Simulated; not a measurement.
**Be$_{4}$AlFe: which magnetic state is lowest?**

Computed with DFT r2SCAN, scalar-relativistic, plane waves, PAW.

```
Be Al Fe
1.0
     0.00000    2.98528    2.98528
     2.98528    0.00000    2.98528
     2.98528    2.98528    0.00000
Be Al Fe
4 1 1
Direct
  0.87691 0.87691 0.36928
  0.87691 0.36928 0.87691
  0.36928 0.87691 0.87691
  0.87691 0.87691 0.87691
  0.50000 0.50000 0.50000
  0.25000 0.25000 0.25000
```

- plane-wave cutoff: 500 eV
- Γ-centred k-mesh: 10×10×10
- occupation rule: Gaussian smearing, 0.1 eV
- list of starting moments (μB, in atom order): 0 0 0 0 0 4
- check for lower electronic states after the SCF: off

All runs keep this geometry, which isn't relaxed for the lowest state (largest force there 0.057 eV/Å, pressure 0.3 GPa) and needn't be a stable compound; relaxing each order can shift differences of a few meV. r2SCAN tends to overstate moments in metals, so a weak moment here may be absent in the real material. Site moments are spin moments in atom-centred spheres that scale with the neighbour distance. The states are those that the runs reached from these starts; a lower one can exist. No antiferromagnetic start is among these.

Problem. Starts tried: no spin; ferromagnetic. Which state comes out lowest, and what are the moments?

Solution. Of the states reached here, with no antiferromagnetic start among them, the lowest is ferromagnetic, reached from the start “ferromagnetic”, with site moments (μB) Fe +1.04.

```json
{"start": "no spin", "ends": "non-magnetic", "energy above lowest (meV/atom)": "12.9", "site moments (μB)": "none over 0.05", "gap on mesh (eV)": "metal", "P (GPa)": "-0.8"}
{"start": "ferromagnetic", "ends": "ferromagnetic", "energy above lowest (meV/atom)": "0.00", "site moments (μB)": "Fe +1.04", "gap on mesh (eV)": "metal", "P (GPa)": "0.3"}
```

Cost: 2 runs of about 1 core-minutes in all, on Intel Xeon (Skylake/Cascade Lake) (shared hosts).